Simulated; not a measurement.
## CsCl-type CmAs

Method: PBE+U (U_eff = 4 eV on Cm 5f), scalar-relativistic; collinear spin; PAW, 420 eV, Γ-centred 6×6×6 mesh, 0.05 eV Gaussian smearing. The datasets are the program's generated set soft_2.

```
CELL_PARAMETERS angstrom
3.64812 0.00000 0.00000
0.00000 3.64812 0.00000
0.00000 0.00000 3.64812
ATOMIC_POSITIONS crystal
Cm 0.00000 0.00000 0.00000
As 0.50000 0.50000 0.50000
```

The start was a prototype's sites filled with these elements. The Crystallography Open Database lists the compound in space group Fm-3m (rock salt), so this is a trial structure.

Starting moments: Cm 7.7 μB on each such atom, all parallel.

The open shells were started in several ways at this geometry:
- carried from the relaxation
- from atoms, symmetry kept, no search for lower states
- from atoms, default search
- typed occupation matrices (real harmonics drawn at random), symmetry off
- typed occupation matrices (random orbitals), symmetry off
- from atoms, wider search

Question: Do they end in different states?

Answer: No. All 6 end within 0.5 meV/atom, with a gap of zero (metallic), spin moments Cm 6.97; As -0.23 μB and occupations Cm1 up: 1.00 1.00 1.00 1.00 1.00 1.00 1.00; Cm1 down: 0.01 0.01 0.01 0.01 0.01 0.01 0.05.

Spin–orbit coupling, which matters for such heavy elements, is left out. Site moments are of spin, integrated over atomic spheres. A displaced or strained copy of the relaxed cell lay 3.3 meV/atom lower, so the structure isn't a true minimum at this level, unless the mesh, which matters in a metal, makes it so. The k-mesh is coarse, so small energy differences aren't converged.

Timing: 9 of the runs behind this (inputs of 2 atoms) needed 11 s to 2.2 min of wall time each (median 31 s), on 2 threads (processor not recorded). The program was a development build.
